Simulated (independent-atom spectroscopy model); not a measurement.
Model calculation of the angle-resolved photoelectron peak ratio of a uniform film on a substrate, with effective attenuation lengths from TPP-2M inelastic mean free paths (nominal band gaps) corrected for elastic scattering by the single-scattering albedo, Dirac-Hartree-Slater cross sections, magic-angle geometry in the dipole approximation. Angles are from the surface normal. Film GaAs (5.2 g/cm³) on Si (2.33 g/cm³), photon energy 5414.7 eV, peaks As 2p3/2 (film) and Si 1s (substrate).

Attenuation lengths: 6.30 nm for the film peak in the film, 5.58 nm for the substrate peak in the film and 6.42 nm in the substrate.

Q: The model is R = R∞·[1 − exp(−d/(L_f cos θ))]/exp(−d/(L_s cos θ)), with L_f and L_s the lengths of the film and substrate peaks in the film, and R∞ = 0.4719 the ratio of the two bulk signals. How thick is the film?

```
emission angle (°)  film/substrate ratio
                 0                 0.111
                10                 0.113
                20                 0.119
                30                 0.131
                40                 0.151
                45                 0.166
                50                 0.186
                55                 0.214
```

A: d = 1.3 nm. At normal emission 1 − exp(−d/L_f) = 0.187 and exp(−d/L_s) = 0.792, which gives R ≈ 0.111.
